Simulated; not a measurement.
BP in space group Pnma (No. 62; B on 4c, P on 4c) at seven volumes, r²SCAN+D4 (plane waves, PAW), shape and atoms relaxed at each. One row is withheld.

```tsv
V (Å³/atom)	P (GPa)	gap on the k-mesh (eV)
12.236	14.02	0.83
12.640	9.10	0.81
13.043	4.30	0.81
13.446	0.00	0.82
13.850	?	?
14.253	-7.06	0.86
14.657	-9.92	0.88
```

Question: Fit the shown pressures and predict the withheld one.

Answer: P = (3/2)B₀(x^(7/2) − x^(5/2))[1 + (3/4)(B′ − 4)(x − 1)] with x = (V₀/V)^(2/3). Least squares on the six rows gives V₀ = 13.457 Å³/atom, B₀ = 131 GPa, B′ = 2.64. At V = 13.850, x = 0.9810 and P = -3.63 GPa. The run itself gave -3.77 GPa.

Question: Do the same for the gap.

Answer: A parabola in y = ln(V/V₀) gives E_g = 0.82 + (0.4)y + (5)y² eV, coefficients rounded; at y = 0.0288 the unrounded fit gives 0.83 eV. The run gave 0.84 eV.

The start of the workflow was typed in or built on a structure type; neither database checked (COD, Materials Project) lists it. It is not the phase usual at ambient conditions (space group No. 216). Symmetry was held in the r²SCAN+D4 relaxation; its stability against distortions is not shown here. The volume moved by 25 % from the start of the relaxation.

Potentials: the later of the program's two PAW sets.
